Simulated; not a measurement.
Monolayer W2NS2 (M2XT2 MXene (fcc sites)-type, P-3m1 in the vacuum cell, 5 atoms) under equal strain ε along x and y, atoms relaxed, DFT-PBE with PAW potentials. Strained cells keep size and symmetry, so buckling is not allowed; words on stability below refer to the unstrained layer.

```csv
ε (%),tension xx (N/m)
-4,?
-2,-4.92
0,0.00
2,2.90
4,3.45
```

### Question
Fit the shown tensions and predict the withheld one.

### Answer
A parabola gives σ = 0.05 + 194.7ε + (-2731)ε² N/m, whose slope estimates C11 + C12. At ε = -0.04 that is -12.11 N/m. The run itself gave -11.84 N/m.

The layer was typed in or built on a layer type; whether it exists free-standing was not checked. The PBE relaxation kept the symmetry of its start; its stability against distortions is not shown here. The workflow began spin-polarised and lost its moments. Scalar-relativistic: spin–orbit coupling is off unless named, which matters more the heavier the elements.

Potentials: the later of the program's two PAW sets.
